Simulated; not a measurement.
**Ba2Tl5V3O12 (C2) at 2 levels of theory**

One geometry, relaxed with PBE; plane waves with PAW potentials, scalar-relativistic. No spin polarisation. +U rows take U_eff V 3.25 eV on the d shells. Gaps are the least over mesh and band path; pressure is positive in compression.

```
Ba V Tl O
1.0
     6.48991   -6.67692   -0.04765
     6.48991    6.67692   -0.04765
    -1.96739    0.00000    5.75220
Ba V Tl O
2 3 5 12
Direct
  0.47917 0.52083 0.00000
  0.79264 0.20736 0.00000
  0.65694 0.94605 0.25735
  0.05395 0.34306 0.74265
  0.57442 0.42558 0.50000
  0.49835 0.85629 0.63726
  0.14371 0.50165 0.36274
  0.01508 0.98492 0.50000
  0.30964 0.12677 0.21892
  0.87323 0.69036 0.78108
  0.00390 0.26325 0.44275
  0.59719 0.60676 0.67706
  0.91333 0.42820 0.84635
  0.52536 0.79943 0.20594
  0.68766 0.41628 0.31356
  0.09251 0.20316 0.88601
  0.58372 0.31234 0.68644
  0.79684 0.90749 0.11399
  0.57180 0.08667 0.15365
  0.20057 0.47464 0.79406
  0.73675 0.99610 0.55725
  0.39324 0.40281 0.32294
```

```
level  cutoff (eV)  k mesh  gap (eV)  pressure (GPa)
  PBE          420   4×4×4      2.90             0.0
```

Question: What comes out on the same cell with PBE+U?

Answer:
```
level  cutoff (eV)  k mesh  gap (eV)  pressure (GPa)
PBE+U          420   4×4×4      2.92             0.2
```

Spin-orbit coupling matters for the bands of heavy elements and is left out.

The cell was found from a structure generator's guess, not taken from experiment.

Wall time of the runs with 22 atoms in the input, where recorded: PBE single point, 4.1 min on 5 threads; PBE+U single point, 4.1 min on 5 threads; PBE cell relaxation (2 runs), 32 to 34 min each on one thread. They ran on Intel Xeon Platinum 8488C (Sapphire Rapids). The times give a sense of scale, and aren't a controlled comparison. The hosts were shared, and the program was a development build.
